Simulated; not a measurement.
Here is the system:

YTiGe:
```
CELL_PARAMETERS angstrom
      4.06109     0.00000     0.00000
      0.00000     4.06109     0.00000
      0.00000     0.00000     7.68505
ATOMIC_POSITIONS crystal
  Y  0.50000 0.00000 0.65757
  Y  0.00000 0.50000 0.34243
  Ge 0.50000 0.00000 0.24347
  Ge 0.00000 0.50000 0.75653
  Ti 0.00000 0.00000 0.00000
  Ti 0.50000 0.50000 0.00000
```

This is the PBE-relaxed structure.

**Question.** All from PBE (plane waves, PAW), unless another level is named. Predict the electronic character.

**Answer.** metallic (no gap).

**Question.** Give the formation energy from the elements (no fitted shifts).

**Answer.** -0.71 eV/atom.

**Question.** What about the density of states at the Fermi level?

**Answer.** 0.84 states/eV per atom (mean over ±0.08 eV).

Space group P4/nmm. The workflow started from an entry of the Crystallography Open Database (COD), which files this formula under 2 space groups. Whether it is the stable phase at ambient conditions was not checked. Symmetry was held in the PBE relaxation; whether a distortion lowers the energy is not shown. No spin polarisation was allowed. The references are the lowest solids computed at this level, not always the standard phases. Spin–orbit coupling is left out wherever it is not named.

Potentials: the later of the program's two PAW sets.
